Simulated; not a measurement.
A starting guess for MoSe₂:

```
CELL_PARAMETERS angstrom
      0.00000     3.14251     3.14251
      3.14251     0.00000     3.14251
      3.14251     3.14251     0.00000
ATOMIC_POSITIONS crystal
  Mo 0.00000 0.00000 0.00000
  Se 0.25000 0.25000 0.25000
  Se 0.75000 0.75000 0.75000
```

**Question.** What pressure does DFT-PBE with PAW potentials find here?

**Answer.** -4.7 GPa.

**Question.** Cell and atoms are relaxed under the start's symmetry. What changes?

**Answer.** The volume shrinks by 4.5 % and the energy changes by -14 meV/atom; space group Fm-3m. Structure at the end of this first relaxation, on a coarse k-mesh:
```
CELL_PARAMETERS angstrom
      0.00000     3.09495     3.09495
      3.09495     0.00000     3.09495
      3.09495     3.09495     0.00000
ATOMIC_POSITIONS crystal
  Mo 0.00000 0.00000 0.00000
  Se 0.25000 0.25000 0.25000
  Se 0.75000 0.75000 0.75000
```

The cell is a constructed one: a structure type filled with these elements; neither database checked (COD, Materials Project) lists it. It is not the phase usual at ambient conditions (space group No. 194). The cell was relaxed with PBE under the symmetry of its start; whether a distortion lowers the energy is not shown. The run is not spin-polarised.

Potentials: the earlier of the program's two PAW sets.
